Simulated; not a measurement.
FeBiO₃ in space group P4mm (No. 99; Fe on 1a, Bi on 1b, O on 1a, O on 2c) at seven volumes, PBEsol in a plane-wave PAW code, shape and atoms relaxed at each. One row is withheld.

```
V (Å³/atom)  P (GPa)
-----------  -------
11.742         10.49
12.129             ?
12.516          3.03
12.903          0.00
13.290         -2.58
13.678         -4.70
14.065         -6.45
```

Problem. Fit the shown pressures and predict the withheld one.

Solution. Third-order Birch–Murnaghan: P = (3/2)B₀(x^(7/2) − x^(5/2))[1 + (3/4)(B′ − 4)(x − 1)] with x = (V₀/V)^(2/3). Least squares on the six rows gives V₀ = 12.903 Å³/atom, B₀ = 90.81 GPa, B′ = 4.32. At V = 12.129, x = 1.0421 and P = 6.42 GPa. The run itself gave 6.52 GPa.

The first step of the workflow began from a Materials Project structure, measured or hypothetical; the Crystallography Open Database copy checked does not list it. It is not the phase usual at ambient conditions (space group No. 161). The PBEsol relaxation kept the symmetry of its start, as lowered by the spin order. At this level the phase is dynamically unstable (imaginary phonons). The final state is antiferromagnetic, chosen from 5 collinear starts compared on coarse meshes (ties went to the first, and starts can fall back to one state), not a proven ground state. No Hubbard U is applied. The cell is a strongly elongated polar perovskite, in which Fe sits much nearer to one apical oxygen than to the other. Scalar-relativistic: spin–orbit coupling is off unless named, which matters more the heavier the elements.

Potentials: the earlier of the program's two PAW sets. The files were generated under PBE; for other functionals the program regenerates the frozen cores, and for LDA and PBEsol the local potential too.
